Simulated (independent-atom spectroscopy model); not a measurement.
## InCu₂: ion backscattering

Material: InCu₂, density 9.613 g/cm³ (from a cell in the Crystallography Open Database). Simulated ion backscattering from a thin film (Rutherford cross sections with L'Ecuyer screening, mean atomic weights, no energy loss or resonances); ideal resolution, and atoms about as light as the ion give no peak.

Conditions: 2 MeV ⁴He ions, scattering angle 120°.

```
energy (keV)  assignment  relative intensity  kinematic factor  cross section (b/sr)
        1655          Cu                70.2            0.8276                  1.92
        1801          In               100.0            0.9007                  5.47
```

Q: How do the shares of the listed intensity compare with the atomic fractions?

A: In: 58.8 % of the intensity, 33.3 % of the atoms; Cu: 41.2 % of the intensity, 66.7 % of the atoms. The Rutherford cross section grows roughly as Z².
